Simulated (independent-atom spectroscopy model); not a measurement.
# X-ray reflectivity of ZrN / GaN

Model calculation of the specular X-ray reflectivity by Parratt recursion with Névot-Croce roughness and Henke factors; no beam divergence or background; θ is the grazing angle of incidence, not 2θ. Photon energy 17479.3 eV; layers from the top.

```csv
layer,density (g/cm³),thickness (nm),roughness of its top (nm)
ZrN,6.2,38.1,0.37
GaN,6.15,substrate,0.22
```

```
θ (°)  log₁₀ R
 0.06     0.00
 0.07    -0.01
 0.08    -0.01
 0.09    -0.01
  0.1    -0.01
 0.11    -0.01
 0.12    -0.01
 0.13    -0.02
 0.14    -0.03
 0.15    -0.06
 0.16    -0.44
 0.17    -0.93
 0.18    -1.04
 0.19    -1.11
  0.2    -1.44
 0.21    -1.55
 0.22    -1.52
 0.23    -1.67
 0.24    -1.90
 0.25    -1.96
 0.26    -1.92
 0.27    -2.01
 0.28    -2.21
 0.29    -2.32
  0.3    -2.28
 0.31    -2.29
 0.32    -2.42
 0.33    -2.59
 0.34    -2.62
 0.35    -2.57
 0.36    -2.61
 0.37    -2.75
 0.38    -2.89
 0.39    -2.89
  0.4    -2.84
 0.41    -2.88
 0.42    -3.02
 0.43    -3.14
 0.44    -3.13
 0.45    -3.08
 0.46    -3.12
 0.47    -3.25
 0.48    -3.37
 0.49    -3.36
  0.5    -3.30
 0.51    -3.33
 0.52    -3.45
 0.53    -3.58
 0.54    -3.58
 0.55    -3.51
```

The reflectivity stays below one half from 0.16° on. Away from its ends the grid shows 8 minima deeper than 0.02 in log₁₀ R, and log₁₀ R is -3.5 at 0.55°.
